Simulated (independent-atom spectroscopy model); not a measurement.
Calculated: specular X-ray reflectivity by Parratt recursion with Névot-Croce roughness and Henke factors; no beam divergence or background; θ is the grazing angle of incidence, not 2θ. Photon energy 8047.8 eV (λ = 1.5406 Å).

Problem. A film of Al₂O₃ lies on GaAs (density 5.32 g/cm³, roughness 0.49 nm). What thickness, density and surface roughness give this curve?

(θ (°), log₁₀ R): (0.100, 0.00), (0.150, -0.01), (0.200, -0.01), (0.250, -0.02), (0.300, -0.26), (0.350, -1.10), (0.400, -1.32), (0.450, -1.89), (0.500, -2.57), (0.550, -2.39), (0.600, -2.28), (0.650, -2.44), (0.700, -2.82), (0.750, -3.26), (0.800, -3.16), (0.850, -3.01), (0.900, -3.06), (0.950, -3.31), (1.000, -3.69), (1.050, -3.75), (1.100, -3.57), (1.150, -3.53), (1.200, -3.67), (1.250, -3.96), (1.300, -4.17), (1.350, -4.06), (1.400, -3.95), (1.450, -3.99), (1.500, -4.18), (1.550, -4.42), (1.600, -4.47), (1.650, -4.34), (1.700, -4.30), (1.750, -4.40), (1.800, -4.59), (1.850, -4.74), (1.900, -4.70), (1.950, -4.62), (2.000, -4.63), (2.050, -4.76)

Solution. The curve was made with thickness 15.7 nm, density 3.46 g/cm³ and roughness 0.13 nm. In a fit the fringe spacing fixes the thickness, the fringe contrast the density (the film is lighter than the substrate, whose critical angle can dominate), and the decay at high angle the roughness. Three successive clear minima on this grid, from 1.3° to 1.85°, give λ/(2Δsin θ) ≈ 16 nm without a refraction correction.
